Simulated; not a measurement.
One crystal and one scan (scan of one atom of the cell) at two levels, PBE (plane waves to 420 eV, PAW, scalar-relativistic) and PBEsol (plane waves to 420 eV, PAW, scalar-relativistic), each from its own relaxed cell and on its own mesh.

The crystal is Mg₂Sn (antifluorite type, space group Fm-3m); one Sn atom of a 3-atom cell moves by s along Cartesian z, with its periodic images.

Energies are smeared free energies. Mg2Sn was relaxed with its symmetry unable to fall. With partly filled bands, energies and forces of such displacements shift with the k mesh and the smearing.

```json
[
 {"quantity": "Lattice constant a (Å)", "run 1": "6.746", "run 2": "6.816"},
 {"quantity": "Force constant k = d²E/ds² at s = 0 (finite differences) (eV/Å²)", "run 1": "4.61", "run 2": "4.24"}
]
```

Problem. Which run is which level?

Solution. Run 2 is PBE, run 1 is PBEsol. PBE gives the higher value for: lattice constant a. PBE gives the lower value for: force constant k = d²E/ds² at s = 0. (PBE) At this level the bands of Mg2Sn touch or barely overlap; measurements give the solid a gap. (PBEsol) At this level the bands of Mg2Sn touch or barely overlap; measurements give the solid a gap. Both give the same shape of the curve: a single well with its minimum at or next to zero displacement. Neither level is exact: the differences show how much the result hangs on the functional.

(For displaced atoms, the force is minus the slope of the energy, and its curvature is a force constant, which sets phonon frequencies.)
